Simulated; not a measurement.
# SnC₂S₂N₂ — ¹¹⁹Sn Mössbauer parameters

Cell: a structure deposited in the COD, ions relaxed with PBE at fixed cell.

Space group P-1 (No. 2); a = 4.9240, b = 5.6650, c = 10.2420 Å, α = 100.62°, β = 96.87°, γ = 93.33°.

| site | Wyckoff | site symmetry | x | y | z |
| --- | --- | --- | --- | --- | --- |
| Sn | 2i | 1 | 0.1732 | 0.1932 | 0.7426 |
| C3 | 2i | 1 | 0.8107 | 0.6024 | 0.6259 |
| C5 | 2i | 1 | 0.2011 | 0.7501 | 0.9979 |
| S7 | 2i | 1 | 0.7358 | 0.8637 | 0.5932 |
| S9 | 2i | 1 | 0.3737 | 0.7186 | 0.8710 |
| N11 | 2i | 1 | 0.0840 | 0.7761 | 0.0930 |
| N13 | 2i | 1 | 0.8549 | 0.4103 | 0.6488 |

One atom of each set is listed.

All values are calculated (DFT, PBE, plane waves and PAW, scalar-relativistic, 420 eV cutoff, Γ-centred 6×5×3 k-points, Fermi–Dirac smearing 0.02 eV), not measured.

Isomer shifts (against SnO₂) follow from the electron density at the nucleus, δ = α(ρ − ρ₀), with α = 0.099 mm s⁻¹ a₀³ and ρ₀ = 183191.44 a₀⁻³ from a line fitted to 8 measured compounds at this level of theory (rms miss 0.12 mm/s). ΔE_Q = ½eQV_zz(1 + η²/3)^½ with Q = -0.132 b for the 23.9 keV state.

Problem. Where do the absorption lines lie?

Solution. Sn (2 atoms a cell): δ = 3.61, |ΔE_Q| = 1.15 mm/s, a doublet at 3.04 and 4.19 mm/s.

Without spin–orbit coupling (the program notes it for Sn) the gradients can shift by some per cent, and by up to a factor of two, as the program warns. The database entry as given showed forces above 3 eV/Å or a pressure above 30 GPa, though relaxing it moves no atom far. Shifts outside the range of the fitted compounds (-0.5 to 3.2 mm/s for Sn) are extrapolations.

Run time: the run behind this (14 atoms in its input) took 5.5 min of wall time on one thread of Arm Neoverse V2, with a peak memory of 0.91 GiB. Launch command: `dft run input.yaml --threads 1 --pin off --max-ram 3072MiB --backend cpu --events-out ev --progress --plain --runs-dir out`. The host was shared with other jobs. The program was a development build.
